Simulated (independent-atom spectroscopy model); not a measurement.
Simulated: specular X-ray reflectivity by Parratt recursion with Névot-Croce roughness and Henke factors; no beam divergence or background; θ is the grazing angle of incidence, not 2θ. Photon energy 17479.3 eV (λ = 0.7093 Å).

Problem. A film of Pt lies on Si (density 2.33 g/cm³, roughness 0.47 nm). What thickness, density and surface roughness give this curve?

| θ (°) | log₁₀ R |
| --- | --- |
| 0.1 | -0.04 |
| 0.15 | -0.08 |
| 0.2 | -0.15 |
| 0.25 | -0.28 |
| 0.3 | -0.54 |
| 0.35 | -1.06 |
| 0.4 | -2.09 |
| 0.45 | -2.47 |
| 0.5 | -2.01 |
| 0.55 | -2.02 |
| 0.6 | -2.28 |
| 0.65 | -2.81 |
| 0.7 | -3.76 |
| 0.75 | -3.47 |
| 0.8 | -3.13 |
| 0.85 | -3.11 |
| 0.9 | -3.30 |
| 0.95 | -3.72 |
| 1 | -4.38 |
| 1.05 | -4.48 |
| 1.1 | -4.14 |
| 1.15 | -4.06 |
| 1.2 | -4.18 |
| 1.25 | -4.48 |
| 1.3 | -4.93 |
| 1.35 | -5.25 |
| 1.4 | -5.11 |
| 1.45 | -5.01 |
| 1.5 | -5.06 |
| 1.55 | -5.27 |
| 1.6 | -5.59 |
| 1.65 | -5.91 |
| 1.7 | -5.99 |
| 1.75 | -5.95 |
| 1.8 | -5.98 |
| 1.85 | -6.12 |
| 1.9 | -6.35 |
| 1.95 | -6.62 |
| 2 | -6.80 |
| 2.05 | -6.87 |
| 2.1 | -6.93 |
| 2.15 | -7.04 |
| 2.2 | -7.22 |
| 2.25 | -7.44 |
| 2.3 | -7.64 |
| 2.35 | -7.78 |
| 2.4 | -7.89 |
| 2.45 | -8.02 |
| 2.5 | -8.18 |
| 2.55 | -8.37 |
| 2.6 | -8.56 |
| 2.65 | -8.74 |
| 2.7 | -8.89 |

Solution. The curve was made with thickness 6.18 nm, density 20.9 g/cm³ and roughness 0.35 nm. In a fit the fringe spacing fixes the thickness, the fringe contrast, and the critical angle where the film's is the higher one, the density, and the decay at high angle the roughness. Three successive clear minima on this grid, from 1.05° to 1.7°, give λ/(2Δsin θ) ≈ 6.3 nm without a refraction correction.
